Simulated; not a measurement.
Property card for Y

Y:
```
CELL_PARAMETERS angstrom
     -1.98638     1.98638     1.98638
      1.98638    -1.98638     1.98638
      1.98638     1.98638    -1.98638
ATOMIC_POSITIONS crystal
  Y  0.00000 0.00000 0.00000
```

Space group Im-3m (No. 229), bcc (W type); conventional cell a = b = c = 3.9728 Å, α = β = γ = 90.00°.

Method: the unnamed program at the PBEsol level (PAW). Structure relaxed to zero pressure with the same functional. Other levels are named where they apply.

### Cell and energy

| Property | Value |
|---|---|
| Volume per atom | 31.35 Å³ |
| Density | 4.71 g/cm³ |

### Electronic structure

| Property | Value |
|---|---|
| Electronic character | metallic (no gap) |
| Density of states at the Fermi level | 2.5 states/eV per atom (mean over ±0.08 eV) |
| Gap with spin–orbit coupling | none (metallic) |

### Mechanics

| Item | Result |
|---|---|
| Bulk modulus (Birch–Murnaghan fit) | 40.9 GPa |
| Pressure derivative B′ | 3.1 |
| Elastic constants (relaxed ions, GPa) | C11 = 23.6, C12 = 49.1, C44 = 23.2 |
| Mechanical stability | unstable (C has a negative eigenvalue) |

### Phonons

| Item | Value |
|---|---|
| Dynamical stability on the path | unstable, down to 76i cm⁻¹ |

The start of the workflow was typed in or built on a structure type; neither database checked (COD, Materials Project) lists it. It is not the phase usual at ambient conditions (space group No. 194). The cell was relaxed with PBEsol under the symmetry of its start. The run is not spin-polarised. As this level gives no gap, shear constants depend on the k-mesh and smearing (Fermi–Dirac, 0.1 eV here). As this level gives no gap, phonon frequencies hold no LO–TO term and depend on the k-mesh and smearing (Fermi–Dirac, 0.1 eV here). Spin–orbit coupling is left out wherever it is not named.

Potentials: the earlier of the program's two PAW sets. The files were generated under PBE; for other functionals the program regenerates the frozen cores, and for LDA and PBEsol the local potential too.
